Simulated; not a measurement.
## NaHg₂: distorted cells

All numbers below come from DFT PBE, scalar-relativistic, plane waves, PAW.

Cutoff 420 eV; k points 8×8×12 on the computed 3-atom cell (Γ-centred); Gaussian smearing, width 0.10 eV; no spin polarisation.

Reference cell:

```
CELL_PARAMETERS angstrom
5.02900 0.00000 0.00000
-2.51450 4.35524 0.00000
0.00000 0.00000 3.23040
ATOMIC_POSITIONS crystal
Na 0.00000 0.00000 0.00000
Hg 0.33333 0.66667 0.50000
Hg 0.66667 0.33333 0.50000
```

Each variant moves atoms of this cell by the vectors given, if any (Å), and then applies a symmetric strain (tensor components, Cartesian axes). The reference cell isn't relaxed at this level. Energies are per atom at zero smearing, counted from the lowest variant. Pressure is positive in compression.

1. strain (xx yy zz yz xz xy, %) -2.77 -1.63 -0.90 0.00 0.00 0.98; moves: Na1 (-0.173, -0.300, 0.000); Hg2 (0.139, 0.120, 0.000); Hg3 (0.034, 0.181, 0.000)
2. strain (xx yy zz yz xz xy, %) -1.41 2.97 -5.03 -3.46 6.00 3.79; moves: Na1 (-0.004, 0.002, -0.025); Hg2 (0.062, -0.036, 0.016); Hg3 (-0.059, 0.034, 0.009)
3. strain (xx yy zz yz xz xy, %) 0.34 0.10 -1.28 0.07 -0.87 0.85; moves: Hg2 (0.114, -0.105, -0.099); Hg3 (-0.114, 0.105, 0.099)
4. strain (xx yy zz yz xz xy, %) 4.40 -0.02 -3.18 -3.87 -2.23 -3.82; moves: Na1 (-0.175, 0.101, 0.000); Hg2 (0.136, -0.079, 0.000); Hg3 (0.039, -0.022, 0.000)

```csv
result,ΔE (meV/atom),P (GPa),largest force (eV/Å)
A,0.0,2.95,0.36
B,118.6,8.16,1.34
C,59.0,5.07,1.97
D,52.4,5.70,1.14
```

(1) Which variant gave which result?

Spin–orbit coupling is left out, which can shift energies with elements as heavy as these.

## Answers

(1) A is 4, B is 1, C is 3, D is 2. The pressure falls as the cell grows: from the smallest volume to the largest the variants are 1, 2, 3, 4.

Timing: 4 timed runs behind this (PBE single point; inputs of 3 atoms) needed 19 to 53 s of wall time each, on one thread (processor not recorded). The program was a development build.
